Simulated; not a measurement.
MgGa$_{2}$O$_{4}$ (ordered normal spinel, Fd-3m, with all Mg on tetrahedral sites; real samples are largely inverse) under volume change, the unnamed program at the PBEsol level (PAW), atoms relaxed at each volume in a fixed cubic cell.

| V (Å³/atom) | E − E(relaxed) (meV/atom) | P (GPa) | gap on the k-mesh (eV) |
|---|---|---|---|
| 9.494 | 54.8 | 20.32 | 4.06 |
| 9.807 | 23.0 | 12.44 | 3.78 |
| 10.120 | 5.5 | 5.73 | 3.52 |
| 10.433 | 0.0 | 0.02 | 3.28 |
| 10.746 | 4.9 | -4.84 | 3.05 |
| 11.059 | 18.5 | -8.98 | 2.84 |
| 11.372 | 39.6 | -12.50 | 2.63 |

### Question
What does a third-order Birch–Murnaghan fit give for V₀, B₀ and B′?

### Answer
V₀ = 10.43 Å³/atom, B₀ = 175 GPa, B′ = 4.4.

### Question
How does the gap respond to pressure near equilibrium?

### Answer
dE_g/d ln V ≈ -7.9 eV, so dE_g/dP = −(dE_g/d ln V)/B₀ ≈ 45 meV/GPa (for the gap sampled on this mesh).

The PBEsol relaxation kept the symmetry of its start; of distortions, only those at the zone centre were tested. Scalar-relativistic: spin–orbit coupling is off unless named, which matters more the heavier the elements.

Potentials: the later of the program's two PAW sets.
